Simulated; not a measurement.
Fe₂OS₂:
```yaml
crystal:
  lattice:
    - [3.75968, 0.00000, 0.00000]
    - [0.00000, 3.75968, 0.00000]
    - [0.00000, 0.00000, 32.00000]
  atoms:
    - { symbol: O, position: [0.00000, 0.00000, 0.50000] }
    - { symbol: Fe, position: [0.50000, 0.00000, 0.50000] }
    - { symbol: Fe, position: [0.00000, 0.50000, 0.50000] }
    - { symbol: S, position: [0.50000, 0.50000, 0.54613] }
    - { symbol: S, position: [0.50000, 0.50000, 0.45387] }
```
The run is spin-polarised.
Free-standing layer in the xy plane with vacuum along z and no interaction between images.

Relaxed with PBE.

Q: All from plane-wave PAW PBE, unless another level is named. Give the magnetic order.

A: ferromagnetic.

Q: Predict the net moment.

A: 0.80 μB per atom.

Space group P4/mmm (V2Se2O-type). The layer was typed in or built on a layer type; whether it exists free-standing was not checked. The cell was relaxed with PBE under the symmetry of its start; whether a distortion lowers the energy is not shown. Spin order of the final state: ferromagnetic, chosen from 5 collinear starts compared on coarse meshes (ties went to the first, and starts can fall back to one state), not a proven ground state. No Hubbard U is applied.

Potentials: the later of the program's two PAW sets.
